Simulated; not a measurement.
# Settings compared: NaHO3

The command:

```bash
dft run input.yaml --threads 1 --pin off --max-ram 2560MiB --backend cpu --events-out ev --progress --plain --runs-dir out
```

The input file (plane waves):

```yaml
crystal:
  lattice:
    - [3.605259, 0.0, 0.0]
    - [0.0, 3.605259, 0.0]
    - [0.0, 0.0, 3.605259]
  atoms:
    - { symbol: Na, position: [0.0, 0.0, 0.0] }
    - { symbol: H, position: [0.5, 0.5, 0.5] }
    - { symbol: O, position: [0.5, 0.5, 0.0] }
    - { symbol: O, position: [0.0, 0.5, 0.5] }
    - { symbol: O, position: [0.5, 0.0, 0.5] }
  symmetry: { tolerance: 0.0003 }
kpoints:
  mp_grid: { grid: [5, 5, 5], shift: [0, 0, 0] }
magnetization:
  spin_polarized: false
scf:
  occupations: { method: fermi_dirac }
hamiltonian:
  pseudopotentials: { kind: paw }
  xc: pbe
basis:
  ecutwfc: 420
output:
  forces: true
  stress: true
  eigenvalues: true
```

Origin of the cell: a known structure type with other elements, at an estimated volume, so it need not be a known compound.

The smearing width isn't typed, so it takes its default of 0.1 eV.

Output of this run (shortened):

```
Pseudopotentials: kind: paw
Pseudopotential: Na, paw, valence charge 9, recommended cutoff 420 eV (normal), Na.paw
Pseudopotential: H, paw, valence charge 1, recommended cutoff 420 eV (normal), H.paw
Pseudopotential: O, paw, valence charge 6, recommended cutoff 420 eV (normal), O.paw
Functional definition: PBE
  exchange = pbe_x(kappa = kappa, mu = beta*pi^2/3)
  correlation = pbe_c(beta = beta)
Crystal: 5 atoms, lattice volume = 46.861 Å³
Basis set: ecut = 420 eV, 925 PW (Γ), exchange–correlation on 50×50×50 points (8 copies of the dense FFT grid, shifted against one another)
Bands: 19, of which v1, the nominal top of the filled ones, is band 14 counted from 1 (13 counted from 0)
Symmetry: 48 space group operations
Space group: Pm-3m (ITA 221), of the structure as read, at distance tolerance 1.1e-3 Å
[… 7 lines left out …]
Initial density: superposition of atomic densities (neutral atoms: chi_scale 0, normalization atom), corrected by the library's trained network
Functional: x = pbe(κ = 0.804, μ = 0.219515), c = pbe(β = 0.066725)
SCF iter   1: F=—  HF=-3194.072233 eV  Δρ=4.46e-3  dr2=2.51e-3
SCF iter   2: F=—  HF=-3194.073254 eV  Δρ=1.62e-3  dr2=7.80e-4
SCF iter   3: F=—  HF=-3194.074095 eV  Δρ=7.40e-4  dr2=2.23e-4
SCF iter   4: F=—  HF=-3194.074089 eV  Δρ=9.83e-5  dr2=5.39e-6
SCF iter   5: F=—  HF=-3194.073893 eV  Δρ=4.71e-5  dr2=1.28e-6
SCF iter   6: F=—  HF=-3194.073894 eV  Δρ=1.96e-5  dr2=1.62e-7
SCF iter   7: F=-3194.073894 eV  HF=-3194.073894 eV  Δρ=5.55e-6  dr2=1.38e-8
SCF 1 converged in 7 iterations: F = -3194.073894 eV  dr2 = 1.38e-8
SCF converged after 7 iterations
Free energy (F): -3194.073894 eV
Harris-Foulkes:  -3194.073894 eV  (|F-HF|=5.78e-10)
Internal energy: -3193.842189 eV  (E = F + TS)
E sigma→0 (E₀):  -3193.958041 eV
Entropy (-TS):   -0.231705 eV (-46.341 meV/atom)
Fermi energy:    2.608919 eV
--- Per-component energies (eV) ---
  E_band       = -271.370139
  E_kinetic    = 634.467671
  E_local      = -2018.945632  (includes V_loc(G=0)·N_el)
  E_nonlocal   = 262.098678
  E_hartree    = 662.601980
  E_xc         = -261.555139
  E_vxc        = -333.717235  (∫ρ·V_xc dr)
  E_paw        = -732.028179  (= ΣΔE_a)
  E_vpaw       = -140.482300  (= ΣTr[D̂ρ^β])
  E_aug_tail   = 0.006074  (compensation charges beyond the density's cutoff)
  E_ewald      = -1740.487641
  E_smearing   = -0.231705  (= −TS)
  Σ components = -3194.073894   (vs F -3194.073894, Δ=0.00e0)
--- Forces (eV/Å), atoms counted from 1 ---
  atom   1  Na    -0.000000     0.000000     0.000000
  atom   2  H      0.000000     0.000000     0.000000
  atom   3  O     -0.000000     0.000000    -0.000000
  atom   4  O      0.000000    -0.000000     0.000000
  atom   5  O     -0.000000    -0.000000    -0.000000
  max |Σ_I F_I| component: 0.0 eV/Å
--- Stress (GPa, compression-positive) ---
       -9.998108       0.000000       0.000000
        0.000000      -9.998108       0.000000
        0.000000       0.000000      -9.998108
  P = ⅓ Tr σ = -9.9981 GPa (-99.981 kbar)
```

The same input was run again with these changes:

1. `scf.convergence.dr2_threshold` default → 1.0e-05
2. `hamiltonian.dispersion` default → d3bjatm; `basis.ecutwfc` 420 → "29.4 Ry"
3. `basis.xc_grid` default → 3; `basis.ecutrho_ratio` default → 9
4. `basis.ecutrho_ratio` default → 2; `scf.max_iter` default → 50

```
 run        end  SCF iterations  P (GPa)  max force component (eV/Å)  moment (μB)  ΔE(σ→0) (meV/atom)
base  converged               7   -10.00                       0.000            –                   0
   1  converged               6   -10.00                       0.000            –                0.00
   2  converged               7   -11.73                       0.000            –                   –
   3  converged               7   -10.00                       0.000            –                0.00
   4  converged               7    -9.18                       0.000            –               -4.32
```

Energies are compared only where functional, datasets, charge and starting cell are the same.

Not properties of the system: run 4 (a density cutoff below four times the waves').

Caveats of the base run: no spin, though holes on the anions or broken bonds may carry moments; the k mesh is coarse if the cell is a metal.

Run 1: the SCF threshold is loose for forces.
Run 2: the cutoff lies below the datasets' advice.
Run 4: the cutoff lies below the datasets' advice.

The base run ran for 1.5 s on 1 thread of Intel(R) Xeon(R) Platinum 8488C (Sapphire Rapids), on a shared host, peak memory 0.4 GiB, from the program's own first density.
